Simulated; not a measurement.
One crystal and one scan (frozen-phonon scan) at two levels, PBE (plane waves to 420 eV, PAW, scalar-relativistic) and LDA (plane waves to 420 eV, PAW, scalar-relativistic), each from its own relaxed cell and on its own mesh. The cell shown is that of PBE.

MoP (WC type, space group P-6m2)

```yaml
crystal:
  lattice:
    - [6.48160, 0.00000, 0.00000]
    - [-1.62040, 2.80662, 0.00000]
    - [3.24080, 0.00000, 3.19537]
  atoms:
    - { symbol: Mo, position: [0.00000, 0.00000, 0.00000] }
    - { symbol: Mo, position: [0.50000, 0.00000, 0.00000] }
    - { symbol: P, position: [0.08333, 0.33333, 0.50000] }
    - { symbol: P, position: [0.58333, 0.33333, 0.50000] }
```

A phonon eigenvector at L = (0.5, 0.0, 0.5) is frozen into this cell: atom i moves by Q times the vector below, so Q is the largest atomic displacement, in Å. The cell is held. (q is in reciprocal vectors of the primitive cell; the cell shown is doubled to hold the pattern.)

| atom | x | y | z |
|---|---|---|---|
| Mo1 | -0.866 | -0.500 | 0.000 |
| Mo2 | 0.866 | 0.500 | 0.000 |
| P3 | 0.000 | 0.000 | -0.734 |
| P4 | 0.000 | 0.000 | 0.734 |

MoP is run without spin polarisation. MoP was relaxed with its symmetry unable to fall. With partly filled bands, energies and forces of such displacements shift with the k mesh and the smearing. Percentages come from the unrounded values. Both scans cover Q from -0.180 to 0.180 Å.

Results of PBE:

| Item | Result |
|---|---|
| Lattice constant a (Å) | 3.241 |
| Lattice constant c (Å) | 3.195 |
| Relaxed volume (Å³/atom) | 14.53 |
| Energy at Q = 0.180 Å (meV/cell) | 416 |
| Harmonic wavenumber from the curvature (finite differences) (cm⁻¹ (negative: imaginary)) | 172 |
| Space group of the distorted cell | Imm2 (No. 44), lowered from P-6m2 |
| Symmetry of the curve | even: the same for both signs |
| Shape of the curve | a single well with its minimum at or next to zero displacement |

Estimate the LDA values.


| quantity | LDA | PBE − LDA |
|---|---|---|
| Lattice constant a (Å) | 3.191 | +0.050 (+1.6 %) |
| Lattice constant c (Å) | 3.157 | +0.038 (+1.2 %) |
| Relaxed volume (Å³/atom) | 13.92 | +0.61 (+4.4 %) |
| Energy at Q = 0.180 Å (meV/cell) | 454 | -38 (-8.3 %) |
| Harmonic wavenumber from the curvature (finite differences) (cm⁻¹ (negative: imaginary)) | 182 | -10 (-5 %) |

PBE gives the higher value for: lattice constant a; lattice constant c; relaxed volume. PBE gives the lower value for: energy at Q = 0.180 Å; harmonic wavenumber from the curvature. Both give the same space group of the distorted cell: Imm2 (No. 44), lowered from P-6m2.

(A displaced cell: forces are minus the slopes of the energy, force constants its curvatures, and phonons follow from these.)
